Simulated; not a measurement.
TiTe2:
```xyz
12
Lattice="7.5101 0.0000 0.0000 -3.7550 6.5039 0.0000 0.0000 0.0000 33.0000" Properties=species:S:1:pos:R:3 pbc="T T F"
Te     1.8774     1.0842    14.7585
Te     0.0000     4.3360    14.7585
Te     5.6324     1.0837    14.7585
Te     3.7553     4.3360    14.7585
Ti     0.0000     0.0000    16.5000
Ti    -1.8789     3.2544    16.5000
Ti     3.7578     0.0000    16.5000
Ti     1.8761     3.2496    16.5000
Te     0.0003     2.1680    18.2415
Te    -1.8777     5.4197    18.2415
Te     3.7550     2.1680    18.2415
Te     1.8774     5.4202    18.2415
```
Free-standing layer in the xy plane with vacuum along z and no interaction between images.

Relaxed with PBE.

Problem. All from PBE in a plane-wave PAW code, unless another level is named. Give the electronic character.

Solution. metallic.

Problem. Predict the work function.

Solution. 4.82 eV.

Problem. Predict the gap with spin–orbit coupling.

Solution. none.

Space group P321 for the 2×2 cell as relaxed. It was started as 1T with a 2×2 distortion, which relaxed away almost wholly, so this is practically the undistorted 1T layer (P-3m1). The layer was typed in or built on a layer type; whether it exists free-standing was not checked. The cell was relaxed with PBE under the symmetry of its start; whether a distortion lowers the energy is not shown. The run is not spin-polarised. Scalar-relativistic: spin–orbit coupling is off unless named, which matters more the heavier the elements.

Potentials: the later of the program's two PAW sets.
